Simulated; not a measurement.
A 4-atom cell of PbGeTe2 built on rhombohedral GeTe (relaxed group Pm) at its r2SCAN geometry, run in a plane-wave code at 2 levels of theory. The cell comes from a prototype generator: it can be a known phase or a hypothetical one. Spin polarisation is off.

The HSE06 input:
```yaml
crystal:
  lattice:
    - [4.6572427757, 0.0, 0.0394998654]
    - [0.0, 4.381100174, 0.0]
    - [-0.3867672105, 0.0, 6.4501380254]
  atoms:
    - { symbol: Ge, position: [0.9668145011, 0.0, 0.0214984072] }
    - { symbol: Te, position: [0.0301825387, 0.0, 0.452708847] }
    - { symbol: Pb, position: [0.5114957542, 0.5, 0.4991872221] }
    - { symbol: Te, position: [0.575507206, 0.5, 0.9846055235] }
kpoints:
  mp_grid: { grid: [4, 4, 4] }
  band_path:
    path:
      - [0.0, 0.0, 0.0]
      - [0.0, 0.5, 0.0]
      - [0.0, 0.5, 0.5]
      - [0.0, 0.0, 0.5]
      - [-0.5, 0.0, 0.5]
      - [-0.5, 0.5, 0.5]
      - [-0.5, 0.5, 0.0]
      - [-0.5, 0.0, 0.0]
      - [0.388021, 0.0, -0.007812]
    npoints: 1
hamiltonian:
  xc: hse06
scf:
  occupations: { method: fixed }
  n_extra_bands: 5
output:
  forces: true
  stress: true
  eigenvalues: true
```

Main results, then, where recorded, the levels near the gap in eV from the Fermi energy (columns number the bands from 0), one row a point of the path (Γ, Z, D, B, A, E, C₂, Y₂, (0.388, 0, -0.008)):
```
Crystal: 4 atoms, lattice volume = 131.675 Å³
Symmetry: 2 space group operations
Space group: Pm (ITA 6)
```
```
Basis set: ecut = 420 eV, 2583 PW (Γ)
Bands: 35, of which v1, the nominal top of the filled ones, is band 30 counted from 1 (29 counted from 0)
k-points: 30 of 64 (time reversal used)
Exchange kernel: α = 0.2500, screened, ω = 0.2079 Å⁻¹, Wigner–Seitz truncation, v(0) = 1043.8723 eV·Å³, q-mesh 4×4×4
hybrid outer 1: dexx = +1.443e-2 eV, tail = 1.32e-4 eV
hybrid outer 2: dexx = +1.289e-6 eV, tail = 3.20e-8 eV, Δε = 2.39e-3 eV, ΔF = 8.27e-3 eV/Å
hybrid outer 3: dexx = +6.808e-10 eV, tail = 6.00e-10 eV, Δε = 6.07e-5 eV, ΔF = 1.20e-4 eV/Å
Free energy (F): -30175.464910 eV
Fermi energy:    7.444289 eV
--- Forces (eV/Å), atoms counted from 1 ---
  atom   1  Ge    -0.03199      0.00000    -0.00230
  atom   2  Te      0.02787      0.00000    -0.02935
  atom   3  Pb    -0.03600      0.00000    -0.01199
  atom   4  Te      0.04013      0.00000      0.04363
--- Stress (GPa, compression-positive) ---
       -0.530721       0.000000      -0.024520
        0.000000      -0.219904       0.000000
       -0.024520       0.000000      -0.479117
  P = ⅓ Tr σ = -0.4099 GPa (-4.099 kbar)
```
```tsv
band_25	band_26	band_27	band_28	band_29	band_30	band_31	band_32
-3.175	-2.997	-1.502	-1.387	-1.380	2.668	3.800	4.142
-3.491	-1.853	-1.540	-0.853	-0.491	1.651	1.831	2.615
-1.804	-1.471	-1.271	-0.270	-0.232	1.019	1.651	1.687
-2.637	-2.551	-2.024	-1.586	-0.972	2.493	2.909	3.772
-1.865	-1.173	-0.893	-0.259	0.000	1.430	1.670	2.007
-4.422	-3.829	-3.813	-0.920	-0.446	2.292	2.390	5.575
-4.744	-3.133	-3.121	-2.958	-2.667	3.120	3.304	5.788
-3.223	-1.977	-0.947	-0.390	-0.168	2.028	2.240	2.468
-2.866	-2.163	-1.021	-0.953	0.129	1.797	2.330	3.074
```

HSE06 gives an indirect gap of 0.89 eV, from k = (0.388, 0, -0.008) to D; the least direct gap is 1.25 eV at D.

Task: Another run on the same cell gave
```
Basis set: ecut = 420 eV, 2583 PW (Γ)
Bands: 35, of which v1, the nominal top of the filled ones, is band 30 counted from 1 (29 counted from 0)
k-points: 30 of 64 (time reversal used)
hybrid outer 1: dexx = +2.511e-2 eV, tail = 1.50e-4 eV
hybrid outer 2: dexx = +2.511e-6 eV, tail = 5.77e-8 eV, Δε = 3.11e-3 eV, ΔF = 1.18e-2 eV/Å
hybrid outer 3: dexx = +1.803e-9 eV, tail = 2.23e-9 eV, Δε = 1.12e-4 eV, ΔF = 2.71e-4 eV/Å
Free energy (F): -30170.691348 eV
Fermi energy:    7.153262 eV
--- Forces (eV/Å), atoms counted from 1 ---
  atom   1  Ge    -0.04462      0.00000      0.01014
  atom   2  Te      0.03605      0.00000    -0.04154
  atom   3  Pb    -0.04529      0.00000    -0.00278
  atom   4  Te      0.05388      0.00000      0.03419
--- Stress (GPa, compression-positive) ---
       -0.466811       0.000000      -0.050757
        0.000000      -0.208628       0.000000
       -0.050756       0.000000      -0.457038
  P = ⅓ Tr σ = -0.3775 GPa (-3.775 kbar)
```
```tsv
band_25	band_26	band_27	band_28	band_29	band_30	band_31	band_32
-3.273	-3.084	-1.562	-1.447	-1.445	3.297	4.448	4.804
-3.596	-1.904	-1.577	-0.891	-0.507	2.241	2.426	3.232
-1.852	-1.505	-1.304	-0.265	-0.254	1.595	2.236	2.269
-2.717	-2.628	-2.100	-1.641	-1.004	3.096	3.543	4.399
-1.909	-1.200	-0.922	-0.240	0.000	2.006	2.253	2.578
-4.554	-3.951	-3.936	-0.955	-0.459	2.893	3.007	6.247
-4.880	-3.226	-3.224	-3.053	-2.771	3.739	3.923	6.479
-3.331	-2.023	-0.979	-0.390	-0.178	2.611	2.842	3.064
-2.964	-2.219	-1.078	-0.979	0.179	2.336	2.925	3.712
```
Which level of theory gave it?

Result: It is PBE0, judged by the exchange loop and the size of the gap (a near hybrid could fit too), on 4×4×4; the blocks that differ from the first input, but for the band path:
```yaml
hamiltonian:
  xc: pbe0
```
The PBE0 gap is indirect, 1.42 eV (k = (0.388, 0, -0.008) to D), below the direct gap of 1.85 eV at D. The mean stress, -0.4 GPa, is small, and the program warns that its thresholds are loose for a hybrid's stress.

Totals of different functionals can't be compared.

Spin-orbit coupling is left out; in compounds of Pb, Bi, Tl or Hg it can lower a gap by up to about 1 eV, split its edges or invert the bands.

The meshes of the hybrids are coarse, so their gaps aren't converged to the digits shown.

Wall time of the runs with 4 atoms in the input: PBE band structure, 22 s; PBE relaxation, 1.7 min; r2SCAN relaxation, 2.7 min; PBE0 single point, 6.2 min; HSE06 single point, 7.8 min. They ran on 4 threads of Intel Xeon at 2.5 GHz (Skylake/Cascade Lake). Launch command: `dft run input.yaml --threads 4 --pin off --max-ram 6451MiB --backend cpu --events-out ev --progress --plain --runs-dir out`. Each time covers all that its run computed. The hosts were shared, and the program was a development build.
